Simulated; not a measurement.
This cell of ZnSiP₂ (chalcopyrite) is off equilibrium:

```
ZnSiP2
1.0
   -2.76861     2.76861     5.40185
    2.76861    -2.76861     5.40185
    2.76861     2.76861    -5.40185
Zn Si P
2 2 4
Direct
  0.75000   0.25000   0.50000
  0.00000   0.00000   0.00000
  0.25000   0.75000   0.50000
  0.50000   0.50000   0.00000
  0.14285   0.12500   0.51785
  0.60715   0.62500   0.48215
  0.37500   0.85715   0.98215
  0.87500   0.39285   0.01785
```

Computed with PBEsol (plane waves to 420 eV, PAW, scalar-relativistic). k mesh 9×9×9 (Γ-centred), Fermi-Dirac smearing 0.05 eV. The energy includes the smearing's −TS. Compression counts positive. Relaxed ZnSiP2 has the space group of a phase filed in the COD or a table of measured cells, and wasn't matched to it further. ZnSiP2 was relaxed with its symmetry unable to fall.

Q: What is the stress tensor (GPa)?

A: 
```
   -7.4      0.0      0.0
    0.0     -7.4      0.0
    0.0      0.0     -7.6
```
The pressure, a third of the trace, is -7.5 GPa.

Q: It is the relaxed cell scaled evenly to V/V₀ = 1.107, atoms relaxed where free. What is its energy relative to the relaxed cell?

A: 51.1 meV/atom.

(A scan under strain: stresses follow from slopes of the energy per volume, elastic moduli from its curvatures.)
